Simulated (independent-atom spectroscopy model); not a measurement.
TaBiO₄: photoelectron survey

Material: TaBiO₄, density 9.052 g/cm³ (from a cell in the Crystallography Open Database). Simulated without chemical shifts from Dirac-Slater cross sections, dipole angular factors and TPP-2M paths; analyser transmission is flat. The TPP-2M gap parameter is set to 0, which shortens the paths if the solid is an insulator. Listed are full shells bound by more than 14 eV, with kinetic energy above 150 eV and area above 1 % of the strongest (a doublet is listed only if both partners pass the cuts on binding and kinetic energy, and then whole if its stronger partner passes 1 %); Auger lines and the 2s levels of N, O and F are left out, and shallow levels are bands in real solids.

Conditions: photon energy 1253.6 eV, 60° between source and analyser.

| binding energy (eV) | assignment | relative intensity |
| --- | --- | --- |
| 21.6 | Ta 4f7/2 | 39.9 |
| 23.5 | Ta 4f5/2 | 31.3 |
| 23.8 | Bi 5d5/2 | 11.6 |
| 26.9 | Bi 5d3/2 | 8.0 |
| 32.7 | Ta 5p3/2 | 4.9 |
| 42.2 | Ta 5p1/2 | 2.2 |
| 69.7 | Ta 5s | 2.4 |
| 92.6 | Bi 5p3/2 | 8.8 |
| 119.0 | Bi 5p1/2 | 3.2 |
| 157.0 | Bi 4f7/2 | 100.0 |
| 159.3 | Bi 5s | 3.4 |
| 162.3 | Bi 4f5/2 | 77.9 |
| 226.4 | Ta 4d5/2 | 54.1 |
| 237.9 | Ta 4d3/2 | 36.6 |
| 400.9 | Ta 4p3/2 | 24.7 |
| 440.1 | Bi 4d5/2 | 62.6 |
| 463.4 | Ta 4p1/2 | 9.1 |
| 464.0 | Bi 4d3/2 | 40.4 |
| 532.0 | O 1s | 64.4 |
| 563.4 | Ta 4s | 7.7 |
| 678.8 | Bi 4p3/2 | 23.2 |
| 805.2 | Bi 4p1/2 | 5.6 |
| 939.0 | Bi 4s | 4.8 |
